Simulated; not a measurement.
Phonons of a relaxed structure of TiB₂ by density-functional perturbation theory (low response-accuracy setting, no LO–TO term) at Γ and zone-boundary points with q components 0 or ½ of the primitive reciprocal vectors. Computed with PBE (plane waves to 420 eV, PAW, scalar-relativistic). Γ-centred k-mesh 18×18×14, Fermi–Dirac smearing 0.05 eV. The values are rounded to 5 cm⁻¹; in metals and narrow-gap cells they move by 10 % and more with mesh and smearing.

```
CELL_PARAMETERS angstrom
      3.03179     0.00000     0.00000
     -1.51589     2.62561     0.00000
      0.00000     0.00000     3.22443
ATOMIC_POSITIONS crystal
  Ti 0.00000 0.00000 0.50000
  B  0.33333 0.66667 0.00000
  B  0.66667 0.33333 0.00000
```

Space group P6/mmm (No. 191), AFLOW prototype AB2_hP3_191_a_d (C32, as in AlB2).

```
q                  wavenumbers (cm⁻¹; i marks imaginary)
-----------  -------------------------------------------
Γ                   0 (×3), 510 (×2), 515, 555, 880 (×2)
M (½, 0, 0)  300, 320, 360, 515, 520, 550, 790, 825, 850
A (0, 0, ½)  290 (×2), 335, 420 (×2), 510, 620, 895 (×2)
L (½, 0, ½)  315, 325, 345, 520, 555, 590, 775, 805, 870
```

No instability shows at these points (nothing beyond 15i cm⁻¹, the threshold used here). Other wavevectors were not sampled, so this does not prove stability.

No spin polarisation in the result.

The first start was generated by placing the elements on the sites of a structure type. A measured structure of TiB2 has the same space group, P6/mmm (No. 191); the sites were not compared with it.
